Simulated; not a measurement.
ZnSe in space group P4_2/mnm (No. 136; Zn on 4g, Se on 4f) at seven volumes, plane-wave PAW PBEsol, shape and atoms relaxed at each. One row is withheld.

```
V (Å³/atom)  P (GPa)  gap on the k-mesh (eV)
-----------  -------  ----------------------
21.423             ?                       ?
22.129          4.10                    1.60
22.835          1.89                    1.49
23.542          0.00                    1.38
24.248         -1.62                    1.28
24.954         -3.01                    1.16
25.660         -4.20                    1.05
```

Problem. Fit the shown pressures and predict the withheld one.

Solution. Third-order Birch–Murnaghan: P = (3/2)B₀(x^(7/2) − x^(5/2))[1 + (3/4)(B′ − 4)(x − 1)] with x = (V₀/V)^(2/3). Least squares on the six rows gives V₀ = 23.542 Å³/atom, B₀ = 58.27 GPa, B′ = 4.15. At V = 21.423, x = 1.0649 and P = 6.69 GPa. The run itself gave 6.62 GPa.

Problem. Do the same for the gap.

Solution. A parabola in y = ln(V/V₀) gives E_g = 1.38 + (-3.6)y + (-3)y² eV; at y = -0.0943 that is 1.70 eV. The run gave 1.70 eV.

The start of the workflow was typed in or built on a structure type; neither database checked (COD, Materials Project) lists it. It is not the phase usual at ambient conditions (space group No. 216). The PBEsol relaxation kept the symmetry of its start; its stability against distortions is not shown here. Scalar-relativistic: spin–orbit coupling is off unless named, which matters more the heavier the elements.

Potentials: the earlier of the program's two PAW sets. The files were generated under PBE; for other functionals the program regenerates the frozen cores, and for LDA and PBEsol the local potential too.
